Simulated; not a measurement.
Structures of SnPb2: which is lowest?

Plane-wave DFT with scalar-relativistic PAW potentials, cutoff 500 eV, Γ-centred meshes chosen by cell and gap, Gaussian smearing with energies taken to zero width. Every cell was relaxed (cell and atoms) in a run of its own, within the symmetry of its start. Functional: r2SCAN.

Relaxed structures (starts from databases or built by putting these elements on another compound's sites):
A. Fm-3m, 3 atoms in the computed cell, a = 7.453 Å; sites (symmetry × multiplicity) Pb -43m × 8, Sn m-3m × 4; start: built
B. P6_3/mmc, 6 atoms in the computed cell, a = 5.603 Å, c = 6.577 Å; sites (symmetry × multiplicity) Pb -3m. × 2 + -6m2 × 2, Sn -6m2 × 2; start: built

Question: Rank them by energy. Could pressure change the order?

Answer:
| structure | group | E − E(lowest) (meV/atom) | V (Å³/atom) | gap on mesh (eV) |
| --- | --- | --- | --- | --- |
| B | P6_3/mmc | 0.0 | 29.80 | 0.00 |
| A | Fm-3m | 13.7 | 34.50 | 0.00 |

B is lowest, 14 meV/atom under A. The lowest is also the densest of these, so pressure wouldn't bring one of the others in at first order. Other structures may lie lower than all of these, and vibrations aren't counted.

Spin-orbit coupling is left out, which matters for the bands of heavy elements. For Tl, Pb and Bi spin-orbit coupling shifts energies too.

Cost: of two timed runs behind this (r2SCAN cell relaxation; inputs of 3 to 6 atoms), the shorter took 55 s of wall time and the longer 1.9 min, on one thread of Arm Neoverse V1 (where recorded). Launch command of the longer: `dft run input.yaml --threads 1 --pin off --max-ram 2560MiB --backend cpu --events-out ev --progress --plain --runs-dir out`. Some hosts were shared, and the program was a development build.
